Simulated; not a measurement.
Cl (molecular I2 type), relaxed with r²SCAN+D4 (plane waves, PAW): a = 6.369 Å, b = 4.075 Å, c = 8.193 Å, α = β = γ = 90.00°.

gap (eV): 2.62

Task: The same phase is relaxed and computed with LDA in the same code. What are the cell and these values now?

Result: a = 6.1874 Å, b = 3.7129 Å, c = 7.7947 Å, α = β = γ = 90.00°.

- gap (eV) = 1.86

Relaxed far from the usual cell of the phase: Cl, molecular I2 type with LDA. Gas or liquid at ambient conditions: Cl, molecular I2 type. Weakly bound layers, chains or molecules computed without a dispersion correction, so cells and soft constants are ill determined: Cl, molecular I2 type with LDA. All cells were relaxed under the symmetry of their starts (and spin orders); stability against distortions was not tested throughout.

Potentials: the earlier of the program's two PAW sets. The files were generated under PBE; for other functionals the program regenerates the frozen cores, and for LDA and PBEsol the local potential too.

The program is a plane-wave DFT code.
